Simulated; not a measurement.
SiC:
```xyz
2
Lattice="0.0000 2.0140 2.0140 2.0140 0.0000 2.0140 2.0140 2.0140 0.0000" Properties=species:S:1:pos:R:3 pbc="T T T"
Si     0.0000     0.0000     0.0000
C      2.0140     2.0140     2.0140
```

This is the r²SCAN-relaxed structure.

### Question
All from r²SCAN (plane waves, PAW), unless another level is named. Estimate the Poisson's ratio of a polycrystal (Hill average, relaxed ions).

### Answer
0.14.

### Question
What about the elastic constants (relaxed ions, GPa)?

### Answer
C11 = 439, C12 = 177, C44 = 385.

Space group Fm-3m (rock salt). This is a known high-pressure phase of the composition, computed here at zero pressure and temperature. Symmetry was held in the r²SCAN relaxation; its stability against distortions is not shown here. Its formation energy is positive at this level, so at zero pressure this phase is at best metastable. As this level gives no gap, shear constants depend on the k-mesh and smearing (Fermi–Dirac, 0.1 eV here).

Potentials: the later of the program's two PAW sets.
